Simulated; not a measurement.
GaAsO$_{4}$ (P3_121) was relaxed and computed twice (plane waves, PAW), once with PBE and once with r²SCAN.

|  | run 1 | run 2 |
|---|---|---|
| cell | a = b = 5.1138 Å, c = 11.6331 Å, α = β = 90.00°, γ = 120.00° | a = 4.998 Å, b = 4.998 Å, c = 11.440 Å, α = 90.00°, β = 90.00°, γ = 120.00° |
| gap (eV) | 3.18 | 4.13 |

Which run used which functional?

Run 1 is PBE, run 2 is r²SCAN.

Standing as an ambient phase not checked: GaAsO4, P3_121 (Ga on 3a, As on 3b, O on 6c, O on 6c). All cells were relaxed under the symmetry of their starts (and spin orders); stability against distortions was not tested throughout. Scalar-relativistic: spin–orbit coupling is off unless named, which matters more the heavier the elements.

Potentials: the later of the program's two PAW sets.

The program is a plane-wave DFT code.
